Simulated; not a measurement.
**Convergence test, TiO**

Theory: DFT PBE, scalar-relativistic, plane waves, PAW.

```
Ti O
1.0
     2.85147   -0.01867    0.02528
    -1.44190    2.50072   -0.01402
     0.04936   -0.00310    5.63667
Ti O
2 2
Direct
  0.36304 0.67074 0.25687
  0.68647 0.33455 0.72170
  0.01988 0.06817 0.99151
  0.05800 0.02437 0.49667
```

```
plane-wave cutoff : 420 eV
occupation rule   : Gaussian smearing, 0.1 eV
spin treatment    : unpolarised
```

The atoms are held and the k-point mesh is swept. Energies are extrapolated to zero smearing and count from the reference run, 12×12×6. The cell was strained and its atoms displaced at random, so that forces don't vanish. The meshes are Γ-centred. Pressure is positive in compression.

Times are rough; the reference took 42 s on 1 thread of Arm Neoverse V1, on a shared host, peak memory 0.61 GiB.

Tried: 1×1×1, 4×4×1, 4×4×2, 6×6×2, 6×6×4, 8×8×4, 12×12×6. From which k-point mesh on does the energy per atom stay within 100, 10 and 1 meV of the reference?

4×4×1 for 100 meV, 6×6×2 for 10 meV, 6×6×4 for 1 meV. The reference itself isn't shown to be converged. At 6×6×2, where the energy is within 10 meV, force components still miss by up to 0.020 eV/Å, where the largest force is 2.859 eV/Å.

```
   mesh  ΔE (meV/atom) P (GPa) largest change of a force component (eV/Å) irreducible points wall time (s)
  1×1×1           2515    50.40                                       3.588                   1           0.65
  4×4×1           57.9    -0.31                                       0.115                  10            1.1
  4×4×2           12.2    -1.10                                       0.062                  20            1.8
  6×6×2          -1.54    -1.33                                       0.020                  40            3.3
  6×6×4          -0.19    -1.30                                       0.021                  76            6.1
  8×8×4           0.34    -1.30                                       0.007                 132             10
12×12×6           0.00    -1.32                                       0.000                 436             42
```

This form isn't the usual stable structure of the compound.